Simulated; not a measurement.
Crystals of one structure type (CdI2 type), relaxed and computed with PBE in a plane-wave PAW code.

| crystal | a (Å) | V (Å³/atom) | ΔH_f (eV/atom) | gap (eV) |
|---|---|---|---|---|
| TiSe2 | ? | ? | ? | ? |
| ZrSe2 | 3.801 | 28.73 | -1.36 | 0.41 |
| SnSe2 | 3.872 | 30.33 | -0.34 | 0.69 |
| PtSe2 | 3.752 | 26.32 | -0.40 | 0.81 |

Task: What belongs in the gaps?

Result: 
- TiSe2, a (Å): 3.542
- TiSe2, V (Å³/atom): 24.30
- TiSe2, ΔH_f (eV/atom): -1.12
- TiSe2, gap (eV): none

Relaxed far from the usual cell of the phase: SnSe2, CdI2 type; PtSe2, CdI2 type. Weakly bound layers, chains or molecules computed without a dispersion correction, so cells and soft constants are ill determined: TiSe2, CdI2 type; ZrSe2, CdI2 type; SnSe2, CdI2 type; PtSe2, CdI2 type. All cells were relaxed under the symmetry of their starts (and spin orders); stability against distortions was not tested throughout. Rows with no word on spin ran without spin polarisation. Scalar-relativistic: spin–orbit coupling is off unless named, which matters more the heavier the elements.

Potentials: the earlier of the program's two PAW sets.

Formation energies count from the lowest solids of the elements computed at the same level, not from gases.
